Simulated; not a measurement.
## Formation energy of AcI (space group P6_3/mmc, from a cell of LaI)

Computed with an electronic-structure code (plane waves, PAW, 600 eV cutoff): PBEsol, scalar-relativistic, no spin polarisation, 10×10×4 k-mesh, Gaussian smearing of 0.05 eV; PAW files: the program's generated set soft_2.

The start was a prototype's sites filled with these elements, not a measured cell.

The structure is hexagonal, space group P6_3/mmc (No. 194). Conventional cell: a = 3.988 Å, b = 3.988 Å, c = 10.207 Å, α = 90.00°, β = 90.00°, γ = 120.00°. Ac (site symmetry -3m) has 6 I at 3.44 Å as nearest neighbours. I (site symmetry -6m2) has 6 Ac at 3.44 Å as nearest neighbours. (Shells end 15 % past the nearest neighbour.)

The elements were computed in their standard states with the same datasets, cutoff and functional (metals past bismuth relaxed, though not below 94.5 % of their measured volumes, the rest of the way estimated from pressure and bulk modulus). Total energies depend on the potentials used, so only differences within one code and one set of settings carry meaning.

Energy of the relaxed cell (4 atoms, smearing extrapolated to zero): -46585.675 eV. Elements, in eV/atom: Ac -15858.377, I -7432.290.

Problem. What is the formation energy?

Solution. [-46585.675 − (2 × -15858.377 + 2 × -7432.290)] / 4 = -1.09 eV/atom, or -105 kJ per mole of atoms.

The value is for 0 K, without zero-point energy. Uncorrected semilocal values for oxides, chalcogenides and halides often miss by tenths of an eV an atom. A negative value shows stability against the elements alone, not against other compounds or structures.

A formal count (Ac³⁺, I⁻) leaves 2 electrons a formula unit beyond the anions' closed shells. They go into the bands above the anion p states, which fits the metal found.

Scalar-relativistic only: spin–orbit splittings of the heavy atoms' levels are missing.

Wall-clock times with 4 atoms in the input, where recorded: PBEsol fixed-volume relaxation (4 runs), 16 to 20 s each; PBEsol single point, 39 s. They ran on 4 threads of Arm Neoverse V2. Launch command: `dft run input.yaml --threads 4 --pin off --max-ram 4096MiB --backend cpu --events-out ev --progress --plain --runs-dir out`. The times give a sense of scale, and aren't a controlled comparison. The hosts were shared with other jobs. The program was a development build.
